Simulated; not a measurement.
An unnamed-code run. Input:

Unnamed-code input:
```yaml
crystal:
  lattice:
    - [2.6010362358, 0.0, 0.0]
    - [-1.3005181179, 2.2525634563, 0.0]
    - [0.0, 0.0, 4.5809808991]
  atoms:
    - { symbol: Zn, position: [0.3333333333, 0.6666666667, 0.75] }
    - { symbol: Zn, position: [0.6666666667, 0.3333333333, 0.25] }
kpoints:
  mp_grid: { grid: [18, 18, 9] }
basis: { xc_grid: 2 }
hamiltonian:
  xc: lda
  pseudopotentials: { kind: paw }
scf:
  occupations: { method: gaussian, width: 0.1 }
relax:
  f_tol: 0.002
  max_steps: 60
  cell: { stress_tol: 0.015 }
output: { eigenvalues: true }
```

Output (shortened):

```
Relaxation: its limit of steps is 60 (relax.max_steps)
Pseudopotentials: kind: paw
Pseudopotential: Zn, paw, valence charge 12
Functional definition: SPW92
Crystal: 2 atoms, lattice volume = 26.840 Å³
Basis set: ecut = 420 eV, 537 PW (Γ), exchange–correlation on 36×36×64 points (8 copies of the dense FFT grid, shifted against one another)
Bands: 16, of which v1, the nominal top of the filled ones, is band 12 counted from 1 (11 counted from 0)
Symmetry: 24 space group operations
Space group: P63/mmc (ITA 194), of the structure as read, at distance tolerance 3.0e-5 Å
k-points: 185 of 2916
PAW frozen core: Zn, regenerated for the run's functional, and the local potential with it
Initial wavefunctions: pseudopotential atomic-orbital guess
Eigensolver: davidson
Functional: x = slater, c = lda
all-band conjugate gradients solve this SCF's bands
SCF 1 converged in 6 iterations: F = -6492.506433 eV  dr2 = 2.35e-9
relax step   1: F+E_penalty+E_count = -6492.50643271 eV  Δ(F+E_penalty+E_count) = +0.000e0 eV  max|allowed force component| = 2.776e-16 eV/Å  Δτ_max = 0.0000 Å  P = +0.019 GPa  Ω = 26.840 Å³  (6 SCF iters, dr2 threshold 1.00e-7 eV, accepted)
density extrapolation: transplant  |δρ|_rms = 3.112e-2 e/Å³  SAD shift = 8.724e-3 e/Å³
Crystal: 2 atoms, lattice volume = 26.875 Å³
Initial density: handed on by an earlier stage of this run
Initial wavefunctions: those handed on with the density
SCF 2 converged in 4 iterations: F = -6492.507301 eV  dr2 = 2.07e-8
relax step   2: F+E_penalty+E_count = -6492.50730135 eV  Δ(F+E_penalty+E_count) = -8.686e-4 eV  max|allowed force component| = 8.327e-17 eV/Å  Δτ_max = 0.0000 Å  P = +0.003 GPa  Ω = 26.875 Å³  energy of the carried Pulay correction = -1.880e-5 eV  (4 SCF …
density extrapolation: transplant  |δρ|_rms = 3.111e-2 e/Å³  SAD shift = 9.239e-2 e/Å³
Crystal: 2 atoms, lattice volume = 27.203 Å³
Basis set: ecut = 420 eV, 525 PW (Γ), exchange–correlation on 36×36×64 points (8 copies of the dense FFT grid, shifted against one another)
SCF 3 converged in 6 iterations: F = -6492.516708 eV  dr2 = 5.06e-8
relax step   3: F+E_penalty+E_count = -6492.51670780 eV  Δ(F+E_penalty+E_count) = -9.406e-3 eV  max|allowed force component| = 4.441e-16 eV/Å  Δτ_max = 0.0000 Å  P = +0.009 GPa  Ω = 27.203 Å³  energy of the carried Pulay correction = -2.070e-4 eV  (6 SCF …
density extrapolation: transplant  |δρ|_rms = 3.135e-2 e/Å³  SAD shift = 1.056e-1 e/Å³
Crystal: 2 atoms, lattice volume = 27.501 Å³
Basis set: ecut = 420 eV, 539 PW (Γ), exchange–correlation on 36×36×64 points (8 copies of the dense FFT grid, shifted against one another)
SCF 4 converged in 5 iterations: F = -6492.503807 eV  dr2 = 1.57e-7
relax step   4: F+E_penalty+E_count = -6492.50380729 eV  Δ(F+E_penalty+E_count) = +1.290e-2 eV  max|allowed force component| = 3.701e-17 eV/Å  Δτ_max = 0.0000 Å  P = +1.114 GPa  Ω = 27.501 Å³  energy of the carried Pulay correction = -4.015e-4 eV  (5 SCF …
density extrapolation: transplant  |δρ|_rms = 3.235e-2 e/Å³  SAD shift = 6.962e-2 e/Å³
Crystal: 2 atoms, lattice volume = 27.488 Å³
Basis set: ecut = 420 eV, 527 PW (Γ), exchange–correlation on 36×36×64 points (8 copies of the dense FFT grid, shifted against one another)
the search or the solves at the SCF's close seem to have found levels that the self-consistency loop had missed (the run counts 1) …
SCF 5 converged in 7 iterations: F = -6492.519386 eV  dr2 = 1.73e-13
relax step   5: F+E_penalty+E_count = -6492.51938565 eV  Δ(F+E_penalty+E_count) = -2.678e-3 eV  max|allowed force component| = 2.128e-16 eV/Å  Δτ_max = 0.0000 Å  P = -0.475 GPa  Ω = 27.488 Å³  energy of the carried Pulay correction = -3.329e-4 eV  (7 SCF iters, accepted)
density extrapolation: transplant  |δρ|_rms = 3.125e-2 e/Å³  SAD shift = 1.359e-2 e/Å³
Crystal: 2 atoms, lattice volume = 27.289 Å³
SCF 6 converged in 4 iterations: F = -6492.519591 eV  dr2 = 4.01e-8
relax step   6: F+E_penalty+E_count = -6492.51959139 eV  Δ(F+E_penalty+E_count) = -2.057e-4 eV  max|allowed force component| = 9.252e-18 eV/Å  Δτ_max = 0.0000 Å  P = +0.267 GPa  Ω = 27.289 Å³  energy of the carried Pulay correction = -2.651e-4 eV  (4 SCF …
density extrapolation: transplant  |δρ|_rms = 3.162e-2 e/Å³  SAD shift = 4.474e-3 e/Å³
Crystal: 2 atoms, lattice volume = 27.354 Å³
SCF 7 converged in 4 iterations: F = -6492.519628 eV  dr2 = 8.18e-9
relax step   7: F+E_penalty+E_count = -6492.51962832 eV  Δ(F+E_penalty+E_count) = -3.693e-5 eV  max|allowed force component| = 6.476e-17 eV/Å  Δτ_max = 0.0000 Å  P = +0.002 GPa  Ω = 27.354 Å³  energy of the carried Pulay correction = -2.861e-4 eV  (4 SCF …
density extrapolation: transplant  |δρ|_rms = 3.149e-2 e/Å³  SAD shift = 3.630e-4 e/Å³
Crystal: 2 atoms, lattice volume = 27.356 Å³
SCF 8 converged in 4 iterations: F = -6492.519627 eV  dr2 = 8.95e-11
relax step   8: F+E_penalty+E_count = -6492.51962743 eV  Δ(F+E_penalty+E_count) = +8.912e-7 eV  max|allowed force component| = 1.388e-16 eV/Å  Δτ_max = 0.0000 Å  P =  0.000 GPa  Ω = 27.356 Å³  energy of the carried Pulay correction = -2.871e-4 eV  (4 SCF …
Crystal: 2 atoms, lattice volume = 27.356 Å³
Basis set: ecut = 420 eV, 527 PW (Γ), exchange–correlation on 36×36×72 points (8 copies of the dense FFT grid, shifted against one another)
Initial wavefunctions: pseudopotential atomic-orbital guess (no wavefunctions were taken with the density)
SCF 9 converged in 6 iterations: F = -6492.520428 eV  dr2 = 7.27e-14
relax step   9: F+E_penalty+E_count = -6492.52042803 eV  Δ(F+E_penalty+E_count) = -8.006e-4 eV  max|allowed force component| = 1.758e-16 eV/Å  Δτ_max = 0.0000 Å  P = +0.068 GPa  Ω = 27.356 Å³  stress off target by 1.50e-1 GPa  SCF on the basis re-selected at …
density extrapolation: transplant  |δρ|_rms = 3.150e-2 e/Å³  SAD shift = 2.112e-3 e/Å³
Crystal: 2 atoms, lattice volume = 27.379 Å³
SCF 10 converged in 4 iterations: F = -6492.520425 eV  dr2 = 1.74e-9
relax step  10: F+E_penalty+E_count = -6492.52042518 eV  Δ(F+E_penalty+E_count) = +2.851e-6 eV  max|allowed force component| = 1.110e-16 eV/Å  Δτ_max = 0.0000 Å  P = +0.003 GPa  Ω = 27.379 Å³  energy of the carried Pulay correction = -1.422e-5 eV  (4 SCF …
Crystal: 2 atoms, lattice volume = 27.379 Å³
SCF 11 converged in 6 iterations: F = -6492.520441 eV  dr2 = 3.19e-13
relax step  11: F+E_penalty+E_count = -6492.52044097 eV  Δ(F+E_penalty+E_count) = -1.579e-5 eV  max|allowed force component| = 1.342e-16 eV/Å  Δτ_max = 0.0000 Å  P = +0.003 GPa  Ω = 27.379 Å³  stress off target by 8.48e-3 GPa  SCF on the basis re-selected at …
SCF converged after 6 iterations
Stability not checked: this state was not tested for a lower state beside it, because too few of the mixer's solves of this state at the end of the SCF gave a …
Free energy (F): -6492.520441 eV
Harris-Foulkes:  -6492.520441 eV  (|F-HF|=1.82e-12)
Internal energy: -6492.519871 eV  (E = F + TS)
E sigma→0 (E₀):  -6492.520156 eV
Entropy (-TS):   -0.000570 eV (-0.285 meV/atom)
Fermi energy:    12.345335 eV
--- Per-component energies (eV) ---
  E_band       = 119.013745
  E_kinetic    = 265.289801
  E_local      = -2949.983728  (includes V_loc(G=0)·N_el)
  E_nonlocal   = 1225.171099
  E_hartree    = 1235.988481
  E_xc         = -273.913571
  E_vxc        = -110.567693  (∫ρ·V_xc dr)
  E_paw        = -3504.632293  (= ΣΔE_a)
  E_vpaw       = -782.871947  (= ΣTr[D̂ρ^β])
  E_aug_tail   = -0.000786  (compensation charges beyond the density's cutoff)
  E_ewald      = -2493.553156
  E_core_change = 3.114283  (= ΣΔE_core)
  E_smearing   = -0.000570  (= −TS)
  E_closure    = 0.000000  (closes the sum)
  Σ components = -6492.520441   (vs F -6492.520441, Δ=0.00e0)
--- Forces (eV/Å), atoms counted from 1 ---
  atom   1  Zn     0.00000000     0.00000000     0.00000000
  atom   2  Zn     0.00000000     0.00000000     0.00000000
  max |Σ_I F_I| component: 9.25e-18 eV/Å
--- Stress (GPa, compression-positive) ---
        0.000708       0.000000       0.000000
        0.000000       0.000708       0.000000
        0.000000       0.000000       0.008476
  P = ⅓ Tr σ = 0.0033 GPa (0.033 kbar)
  The stress holds the Pulay correction. Without it, at fixed plane waves, as pw.x and ABINIT print it: P = -0.0697 GPa
  The stress includes an estimate of the error left by incomplete SCF convergence (largest component 0.0000 GPa).
--- Band table (eV; the first three rows and the last of 185) ---
  k-point 0: bands = ["1.0091", "3.0609", "3.9499", "4.2663", "4.2663", "4.3205", "4.3205", "4.7775", "4.7775", "5.0008", "5.0008", "8.0229", "8.9803", "25.7514", "29.7693", "31.5070"]
  k-point 1: bands = ["1.0859", "3.0460", "3.9522", "4.2658", "4.2658", "4.3172", "4.3172", "4.7864", "4.7864", "4.9958", "4.9958", "7.0506", "10.1269", "24.4634", "31.1068", "31.5853"]
  k-point 2: bands = ["1.3116", "2.9886", "3.9642", "4.2653", "4.2653", "4.3081", "4.3081", "4.8110", "4.8110", "4.9809", "4.9809", "5.9144", "11.7975", "22.2457", "31.8154", "31.8154"]
  k-point 184: bands = ["3.9706", "3.9706", "4.0417", "4.0929", "4.2701", "4.2701", "4.4824", "4.5266", "4.9718", "4.9718", "13.3275", "13.3275", "13.9179", "14.6288", "15.0625", "15.0625"]
  band table: 16 of 16 bands, residual norms ≤ 1.0e-3 eV
--- Relaxed structure (9 steps of the walk, 8 accepted, 2 SCFs on fresh bases) ---
  F+E_penalty+E_count = -6492.52044097 eV   max|allowed force component| = 1.342e-16 eV/Å   (the final SCF, on the basis selected at the relaxed cell)
to start a new deck from the relaxed geometry:
  cell:  # Å, volume = 27.3794 Å³
    - [2.5497905533225595, 0.0, -2.012353103499103e-18]
    - [-1.2748952766612798, 2.208183393506917, 1.0061765517495516e-18]
    - [-3.544184045815504e-18, 0.0, 4.862774533310312]
  atoms:
    - { symbol: Zn, position: [0.3333333333333333, 0.6666666666666666, 0.7500000000000001] }
    - { symbol: Zn, position: [0.6666666666666666, 0.3333333333333333, 0.25] }
```

Cost: roughly 80 core-seconds on shared cores.

Space group P6_3/mmc (hcp (Mg type)). The cell was relaxed with LDA under the symmetry of its start.

Potentials: the later of the program's two PAW sets.

The unnamed code is a plane-wave DFT program.
